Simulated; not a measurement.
# W2NTe2 as a free-standing sheet: computed properties

W2NTe2:
```
CELL_PARAMETERS angstrom
      3.25206     0.00000     0.00000
     -1.62603     2.81636     0.00000
      0.00000     0.00000    39.00000
ATOMIC_POSITIONS crystal
  Te 0.00000 0.00000 0.41723
  W  0.66667 0.33333 0.46995
  N  0.00000 0.00000 0.50000
  W  0.33333 0.66667 0.53005
  Te 0.00000 0.00000 0.58277
```
The layer is periodic in x and y and isolated along z.

Method: plane-wave PAW PBE. Lattice and atoms are relaxed at this level; other levels are named.

**Structure**

- In-plane lattice: a = 3.252 Å
- Distance between the outermost nuclei: 6.46 Å

**Electronic structure**

* **Electronic character**: metallic
* **Work function**: 3.59 eV
* **Gap with spin–orbit coupling**: none

**Phonons**

- Highest zone-centre frequency: 425 cm⁻¹
- Dynamical stability at Γ: no clearly imaginary mode

Space group P-3m1 (M2XT2 MXene (hcp sites)-type). The layer was typed in or built on a layer type; whether it exists free-standing was not checked. The PBE relaxation kept the symmetry of its start. The workflow began spin-polarised and lost its moments. As this level gives no gap, phonon frequencies hold no LO–TO term and depend on the k-mesh and smearing (Fermi–Dirac, 0.1 eV here). Spin–orbit coupling is left out wherever it is not named.

Potentials: the later of the program's two PAW sets.
